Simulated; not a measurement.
LaScO3 in space group Pnma (No. 62; La on 4c, O on 8d, Sc on 4b, O on 4c), r²SCAN (plane waves, PAW). The conduction-band minimum lies at Γ, with 1 equivalent valley. Second derivatives d²E/dk² of the lowest band at one valley (eV·Å²), along Cartesian directions:

```csv
direction,d²E/dk²
[100],7.531
[010],6.510
[001],3.890
[110],7.021
[101],5.706
[011],5.200
```

Problem. Find the principal effective masses, the density-of-states mass and the conductivity mass.

Solution. Off-diagonal terms follow from H_xy = H[110] − (H_xx + H_yy)/2, and m*/mₑ = 7.620 eV·Å² over each eigenvalue: 1.0, 1.2, 2.0. One valley's DOS mass (m₁m₂m₃)^(1/3) = 1.3, conductivity mass 3/(Σ 1/mᵢ) = 1.3 mₑ.

Problem. What effective density of states Nc follows at 300 K for parabolic valleys?

Solution. Nc = 2.509e19 × 1 × (1.3)^(3/2) ≈ 3.7e19 cm⁻³.

Problem. With the computed static dielectric constant 30.0 (mean of the diagonal), estimate a hydrogenic donor's binding energy and radius.

Solution. E = 13.606 eV × 1.3/30.0² ≈ 20 meV; a = 0.529 Å × ε/m* ≈ 12 Å. Semilocal masses tend to be too small when the gap is underestimated.

The cell was relaxed with r²SCAN under the symmetry of its start. The run is not spin-polarised. Spin–orbit coupling is left out wherever it is not named.

Potentials: the later of the program's two PAW sets.
